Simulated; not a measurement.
CsCl:
```
CELL_PARAMETERS angstrom
      3.96936     0.00000     0.00000
      0.00000     3.96936     0.00000
      0.00000     0.00000     3.96936
ATOMIC_POSITIONS crystal
  Cs 0.00000 0.00000 0.00000
  Cl 0.50000 0.50000 0.50000
```

Cartesian axes are those of the cell as given.

Task: Give the high-frequency dielectric tensor and the Born effective charge tensors of the independent atoms from DFPT, the unnamed program at the LDA level (PAW).

Result: 
ε∞:
```
3.16  0.00  0.00
0.00  3.16  0.00
0.00  0.00  3.16
```
Z* of atom 1 (Cs), rows: field, columns: displacement, in e:
```
1.35  0.00  0.00
0.00  1.35  0.00
0.00  0.00  1.35
```
Z* of atom 2 (Cl), rows: field, columns: displacement, in e:
```
-1.35   0.00   0.00
 0.00  -1.35   0.00
 0.00   0.00  -1.35
```

Space group Pm-3m (CsCl type). Symmetry was held in the LDA relaxation. Scalar-relativistic: spin–orbit coupling is off unless named, which matters more the heavier the elements.

Potentials: the earlier of the program's two PAW sets. The files were generated under PBE; for other functionals the program regenerates the frozen cores, and for LDA and PBEsol the local potential too.
